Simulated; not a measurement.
Band gap from PBE minus that from PBEsol (eV), each on its own relaxed cell (plane waves, PAW; no spin–orbit coupling, no Hubbard U), by class (classes overlap):

| class | phases | mean | median | mean absolute | 10th percentile | 90th percentile | share above zero (%) |
|---|---|---|---|---|---|---|---|
| transition-metal oxides | 14 | 0.03 | 0.03 | 0.06 | -0.04 | 0.12 | 57 |
| nitrides | 12 | -0.06 | -0.10 | 0.15 | -0.22 | 0.16 | 33 |
| crystals with elements from indium on | 13 | -0.02 | -0.03 | 0.10 | -0.16 | 0.09 | 38 |
| all crystals | 61 | 0.00 | 0.00 | 0.12 | -0.21 | 0.16 | 49 |

Some cases that may be named, with their rank among the 61 from the lowest: CdSiN2, R-3m (Cd on 3a, Si on 3b, N on 6c) -0.29 eV (rank 3); ZnSnN2, R-3m (Zn on 3a, Sn on 3b, N on 6c) -0.22 eV (rank 5); SrZrO3, R3c (Sr on 6a, Zr on 6a, O on 18b) -0.02 eV (rank 28); SrTiO3, cubic perovskite -0.01 eV (rank 29); BeSe, wurtzite 0.22 eV (rank 59); BeS, wurtzite 0.27 eV (rank 60).

The phases are those computed here (of each formula those with measured values and the lowest at some level), not a balanced benchmark, and neither functional is the truth. Pairs that end in unlike spin orders or unlike minima (c/a over 6 % apart, 30 % for weakly bound crystals), magnets with 4f shells, solids of gases and phases set aside for tests are left out.

1 of the phases carry moments, in the orders computed and without U.

Typed or built starts, not in the databases checked: CdSiN2, R-3m (Cd on 3a, Si on 3b, N on 6c); ZnSnN2, R-3m (Zn on 3a, Sn on 3b, N on 6c); SrZrO3, R3c (Sr on 6a, Zr on 6a, O on 18b); BeSe, wurtzite; BeS, wurtzite. Unstable at this level: ZnSnN2, R-3m (Zn on 3a, Sn on 3b, N on 6c) with PBEsol; SrTiO3, cubic perovskite with PBEsol. All cells were relaxed under the symmetry of their starts (and spin orders); stability against distortions was not tested throughout. Named crystals with no word on spin ran without spin polarisation. Spin–orbit coupling is left out wherever it is not named.

Potentials: the earlier of the program's two PAW sets. The files were generated under PBE; for other functionals the program regenerates the frozen cores, and for LDA and PBEsol the local potential too.

The program is a plane-wave DFT code.
